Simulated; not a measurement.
Consider the following.

BaF2:
```yaml
crystal:
  lattice:
    - [0.00000, 3.02188, 3.02188]
    - [3.02188, 0.00000, 3.02188]
    - [3.02188, 3.02188, 0.00000]
  atoms:
    - { symbol: Ba, position: [0.00000, 0.00000, 0.00000] }
    - { symbol: F, position: [0.25000, 0.25000, 0.25000] }
    - { symbol: F, position: [0.75000, 0.75000, 0.75000] }
```

This is the LDA-relaxed structure.

Q: All from plane-wave PAW LDA, unless another level is named. Give the electron effective mass.

A: 0.47 mₑ (isotropic).

Q: And the smallest direct gap on the standard path?

A: 6.93 eV.

Q: And the valence-band maximum?

A: on the K–Γ line, 36 % of the way from K.

Q: Predict the conduction-band minimum.

A: at Γ.

Space group Fm-3m (fluorite). Symmetry was held in the LDA relaxation. Scalar-relativistic: spin–orbit coupling is off unless named, which matters more the heavier the elements.

Potentials: the earlier of the program's two PAW sets. The files were generated under PBE; for other functionals the program regenerates the frozen cores, and for LDA and PBEsol the local potential too.
